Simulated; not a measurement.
**Property card for SnGe3**

SnGe$_{3}$:
```
CELL_PARAMETERS angstrom
      4.16633     0.00000     0.00000
      0.00000     4.16633     0.00000
      0.00000     0.00000     5.91942
ATOMIC_POSITIONS crystal
  Ge 0.50000 0.00000 0.76774
  Ge 0.00000 0.00000 0.00000
  Ge 0.00000 0.50000 0.23226
  Sn 0.50000 0.50000 0.50000
```

Space group P-4m2 (No. 115); conventional cell a = b = 4.1663 Å, c = 5.9194 Å, α = β = γ = 90.00°.

Method: DFT-PBEsol with PAW potentials. Geometry: relaxed at this level of theory. Other levels are named where they apply.

**Cell and energy**

```json
{
 "volume_per_atom": "25.69 Å³",
 "density": "5.44 g/cm³",
 "Formation energy from the elements (no fitted shifts)": "0.050 eV/atom"
}
```

**Electronic structure**

```json
{
 "electronic_character": "metallic (no gap)",
 "Density of states at the Fermi level": "0.04 states/eV per atom (mean over ±0.08 eV)"
}
```

**Mechanics**

```json
{
 "Bulk modulus (Birch–Murnaghan fit)": "58.1 GPa",
 "Pressure derivative B′": "4.8"
}
```

**Phonons**

```json
{
  "highest_zone_centre_frequency": "252 cm⁻¹",
  "zone_centre_stability": "no imaginary mode at Γ"
}
```

The start of the workflow was typed in or built on a structure type; neither database checked (COD, Materials Project) lists it. Its standing as an ambient phase is unchecked. The PBEsol relaxation kept the symmetry of its start. As this level gives no gap, phonon frequencies hold no LO–TO term and depend on the k-mesh and smearing (Fermi–Dirac, 0.1 eV here). The references are the lowest solids computed at this level, not always the standard phases. Spin–orbit coupling is left out wherever it is not named.

Potentials: the earlier of the program's two PAW sets. The files were generated under PBE; for other functionals the program regenerates the frozen cores, and for LDA and PBEsol the local potential too.
